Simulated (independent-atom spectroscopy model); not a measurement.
**Ce₂CoSi₃: electron backscattering and penetration**

Material: Ce₂CoSi₃, density 5.891 g/cm³ (from a cell in the Crystallography Open Database). Monte Carlo simulation with 6000 electron tracks, free-atom Dirac elastic cross sections and the Joy-Luo stopping power; no straggling, secondaries or channelling.

Input settings:

```yaml
task: "sem"
elements: ["Ce", "Co", "Si"]
counts: [2, 1, 3]
density: 5.891   # g/cm^3
beam_energy: [5, 10, 20]   # keV
tilt: 30   # deg
```

Beam tilt 30° from the normal.

```csv
beam (keV),backscatter coefficient,mean exit energy / beam energy,depth holding 99 % of tracks (nm),median deposition depth (nm),radius holding 90 % of exits (nm)
5,0.40,0.72,170,48,95
10,0.40,0.73,520,150,280
20,0.41,0.75,1500,450,860
```

Run: 1.5 s of CPU time on 1 thread of Intel(R) Xeon(R) Processor @ 2.60GHz (shared host), peak memory 0.87 GiB.
